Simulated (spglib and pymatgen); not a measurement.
# YN structure problem

```yaml
crystal:
  lattice:
    - [0.00000, 2.44836, 2.44836]
    - [2.44836, 0.00000, 2.44836]
    - [2.44836, 2.44836, 0.00000]
  atoms:
    - { symbol: Y, position: [0.00000, 0.00000, 0.00000] }
    - { symbol: N, position: [0.50000, 0.50000, 0.50000] }
```

### Question
Give it as an XYZ file.

### Answer

```xyz
2
Lattice="0.0000 2.4484 2.4484 2.4484 0.0000 2.4484 2.4484 2.4484 0.0000" Properties=species:S:1:pos:R:3 pbc="T T T"
Y      0.0000     0.0000     0.0000
N      2.4484     2.4484     2.4484
```

Structure: Materials Project mp-2114, relaxed with DFT. Worked out with spglib and pymatgen to 0.01 Å.
